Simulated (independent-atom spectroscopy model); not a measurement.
## Ion backscattering of NdTl

Material: NdTl, density 10.161 g/cm³ (from a cell in the Crystallography Open Database). Simulated ion backscattering from a thin film (Rutherford cross sections with L'Ecuyer screening, mean atomic weights, no energy loss or resonances); ideal resolution, and atoms about as light as the ion give no peak.

Conditions: 3 MeV ⁷Li ions, scattering angle 150°.

```
energy (keV)  assignment  relative intensity  kinematic factor  cross section (b/sr)
        2502          Nd                55.1            0.8339                  5.27
        2639          Tl               100.0            0.8797                  9.57
```
